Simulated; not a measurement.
Task: Zr (bcc (W type), Im-3m) is relaxed with PBE (plane waves, PAW). What lattice parameters of the conventional cell result?

Result: a = 3.574 Å.

This is a known high-temperature phase of the composition, computed here at zero pressure and temperature. The cell was relaxed with PBE under the symmetry of its start. At this level the phase is mechanically unstable. The run is not spin-polarised.

Potentials: the later of the program's two PAW sets.
